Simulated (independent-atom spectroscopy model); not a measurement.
# Data sheet for CaPt₅ from an independent-atom model

Density 15.448 g/cm³ (from a DFT-relaxed cell); formula mass 1020 g/mol; mass fractions Ca 3.9 %, Pt 96.1 %.

**Ion backscattering.** Simulated ion backscattering from a thin film (Rutherford cross sections with L'Ecuyer screening, mean atomic weights, no energy loss or resonances); ideal resolution, and atoms about as light as the ion give no peak.

Conditions: 1 MeV ⁴He ions, scattering angle 150°.

| energy (keV) | assignment | relative intensity | kinematic factor | cross section (b/sr) |
| --- | --- | --- | --- | --- |
| 688 | Ca | 1.3 | 0.6879 | 2.33 |
| 926 | Pt | 100.0 | 0.9263 | 35.0 |

**Neutron scattering length density.** Computed from tabulated neutron scattering lengths and cross sections; absorption goes as the wavelength, and magnetic scattering is left out.

Wavelength 4.75 Å.

```
Scattering length density                                : 4.83 × 10⁻⁶ Å⁻²
Critical q                                               : 0.0156 Å⁻¹
Absorption coefficient                                   : 1.26 cm⁻¹
Incoherent coefficient                                   : 0.00641 cm⁻¹
N × coherent cross section (no crystal structure)        : 0.556 cm⁻¹
1/e length, absorption and incoherent                    : 7.92 mm
X-ray scattering length density at Cu Kα (rₑNΣf₁, Henke) : 101 × 10⁻⁶ Å⁻²
```
